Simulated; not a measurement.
CrGe:
```yaml
crystal:
  lattice:
    - [4.70037, 0.00000, 0.00000]
    - [0.00000, 4.70037, 0.00000]
    - [0.00000, 0.00000, 4.70037]
  atoms:
    - { symbol: Cr, position: [0.13755, 0.13755, 0.13755] }
    - { symbol: Cr, position: [0.36245, 0.86245, 0.63755] }
    - { symbol: Cr, position: [0.63755, 0.36245, 0.86245] }
    - { symbol: Cr, position: [0.86245, 0.63755, 0.36245] }
    - { symbol: Ge, position: [0.84535, 0.84535, 0.84535] }
    - { symbol: Ge, position: [0.65465, 0.15465, 0.34535] }
    - { symbol: Ge, position: [0.34535, 0.65465, 0.15465] }
    - { symbol: Ge, position: [0.15465, 0.34535, 0.65465] }
```

Relaxed with PBEsol. The run started spin-polarised and ended ferromagnetic. Special points in fractions of this cell's reciprocal vectors: Γ (0.000, 0.000, 0.000); X (0.000, 0.500, 0.000); M (0.500, 0.500, 0.000); R (0.500, 0.500, 0.500); X1 (0.500, 0.000, 0.000).

**Question.** List the band energies nearest the Fermi level at these points for DFT-PBEsol with PAW potentials.

**Answer.** In eV from the Fermi level; about four levels below and three above (degenerate sets whole), none deeper than 8.9 eV; points with the same levels are listed once.

```json
[
 {"k": "Γ ↑", "below": "-1.93 -1.93 -1.93 -1.32 -1.32 -1.32", "above": "0.31 0.31 0.31"},
 {"k": "X ↑", "below": "-1.37 -1.37 -0.67 -0.67", "above": "0.10 0.10 0.54 0.54"},
 {"k": "M ↑", "below": "-0.63 -0.63 -0.49 -0.49", "above": "0.13 0.13 1.25 1.25"},
 {"k": "R ↑", "below": "-0.04 -0.04 -0.04 -0.04", "above": "1.06 1.06 1.06 1.06"},
 {"k": "Γ ↓", "below": "-1.51 -1.51 -1.51 -0.97 -0.97 -0.97", "above": "1.01 1.01 1.01"},
 {"k": "X ↓", "below": "-1.40 -1.40 -0.86 -0.86", "above": "0.02 0.02 0.86 0.86"},
 {"k": "M ↓", "below": "-0.33 -0.33 0.00 0.00", "above": "0.18 0.18 0.86 0.86"},
 {"k": "R ↓", "below": "-1.59 -1.59 -1.59 -1.59", "above": "0.38 0.38 0.38 0.38"}
]
```

Space group P2_13. The first step of the workflow began from a Materials Project structure, measured or hypothetical; the Crystallography Open Database copy checked does not list it. Whether it is the stable phase at ambient conditions was not checked. The cell was relaxed with PBEsol under the symmetry of its start; whether a distortion lowers the energy is not shown. The final state is ferromagnetic, chosen from 4 collinear starts compared on coarse meshes (ties went to the first, and starts can fall back to one state), not a proven ground state. Spin–orbit coupling is left out wherever it is not named.

Potentials: the later of the program's two PAW sets.
